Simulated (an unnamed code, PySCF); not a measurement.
CH2I (SMILES [CH2]I, multiplicity 2): values from several kinds of calculation

**Molecular properties.** Dipole moment: 0.74 D (CAM-B3LYP/def2-TZVPD, PySCF) [1]. Dipole moment: 0.74 D (CAM-B3LYP/def2-TZVPD, PySCF) [2]. Dipole moment: 0.56 D (PBE/def2-TZVPD, PySCF) [2]. Dipole moment: 0.75 D (ωB97X/def2-TZVPD, PySCF) [1]. Mean static polarisability: 48.2 bohr³ (CAM-B3LYP/def2-TZVPD, PySCF) [1]. Mean static polarisability: 48.1 bohr³ (CAM-B3LYP/def2-TZVPD, PySCF) [2]. Mean static polarisability: 50.4 bohr³ (PBE/def2-TZVPD, PySCF) [2]. Mean static polarisability: 48.4 bohr³ (ωB97X/def2-TZVPD, PySCF) [1]. Atomisation energy: 264.2 kcal/mol (CCSD(T)/CBS(def2-TZVPP,def2-QZVPP) + [CCSDT(Q) - CCSD(T)]/def2-TZVPP + [CCSDTQ - CCSDT(Q)]/def2-SVP, the unnamed code) [3].

[1] gas phase, geometry PBE-D3(BJ)/def2-TZVP. [2] gas phase, geometry B3LYP-D3(BJ)/def2-TZVP. [3] electronic, to ground-state atoms. No spin-orbit coupling.

Each value carries the errors of the level beside it; levels differ from row to row.
